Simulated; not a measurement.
Ag3SI (anti-perovskite, Pm-3m) at seven volumes, PBEsol in a plane-wave PAW code, scaled uniformly. One row is withheld.

| V (Å³/atom) | P (GPa) |
|---|---|
| 21.005 | ? |
| 21.698 | 4.29 |
| 22.390 | 1.94 |
| 23.083 | 0.00 |
| 23.775 | -1.60 |
| 24.468 | -2.93 |
| 25.160 | -4.02 |

Task: Fit the shown pressures and predict the withheld one.

Result: Third-order Birch–Murnaghan: P = (3/2)B₀(x^(7/2) − x^(5/2))[1 + (3/4)(B′ − 4)(x − 1)] with x = (V₀/V)^(2/3). Least squares on the six rows gives V₀ = 23.083 Å³/atom, B₀ = 58.74 GPa, B′ = 5.35. At V = 21.005, x = 1.0649 and P = 7.13 GPa. The run itself gave 7.12 GPa.

The workflow started from an entry of the Crystallography Open Database (COD), which files this formula under 2 space groups. Its standing as an ambient phase is unchecked. Symmetry was held in the PBEsol relaxation; whether a distortion lowers the energy is not shown. No spin polarisation was allowed. Spin–orbit coupling is left out wherever it is not named.

Potentials: the later of the program's two PAW sets.
